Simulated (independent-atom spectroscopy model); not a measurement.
X-ray fluorescence of Ba₄Ti₅PbO₁₅

Material: Ba₄Ti₅PbO₁₅, density 6.312 g/cm³ (from a DFT-relaxed cell). Calculated with the Sherman equation for a thick sample under monochromatic light: primary fluorescence only, ideal detector. Only a fixed set of main lines is modelled (Kα, Kβ; from Sc Lℓ, Lη, Lα, Lβ1-4,6,15, Lγ1-3; from Gd Mα and Mβ, which are rough), and Siegbahn partners within 80 eV are merged at their weighted mean. Lines under 1 keV or 0.3 % are left out.

Conditions: 30 keV photons, incidence 90°, take-off 30° from the surface.

```csv
energy (keV),assignment,relative intensity,depth (μm)
2.347,"Pb Mα1,2",1.8,0.74
2.444,Pb Mβ,1.2,0.82
4.465,"Ba Lα1,2",7.4,2.3
4.509,"Ti Kα1,2",9.8,2.4
4.827,Ba Lβ1,5.5,2.8
4.897,"Ba Lβ3,4",4.6,2.9
4.932,"Ti Kβ1,3",1.6,2.9
5.157,"Ba Lβ2,15",1.1,2.2
5.531,Ba Lγ1,0.55,1.7
5.804,"Ba Lγ2,3",0.61,1.7
9.184,Pb Lℓ,4.1,4.8
10.450,Pb Lα2,11.1,6.7
10.551,Pb Lα1,100.0,6.9
11.349,Pb Lη,2.1,8.2
12.142,Pb Lβ6,2.1,9.8
12.307,Pb Lβ4,11.7,10
12.614,Pb Lβ1,99.8,11
12.620,"Pb Lβ2,15",33.4,11
12.794,Pb Lβ3,14.1,11
14.765,Pb Lγ1,24.4,13
15.097,Pb Lγ2,4.0,14
15.216,Pb Lγ3,4.4,12
```

The depth is the 1/e sampling depth of each line in this geometry.

No peak is listed for O: its lines are not excited, lie outside the range or fall under the cut.
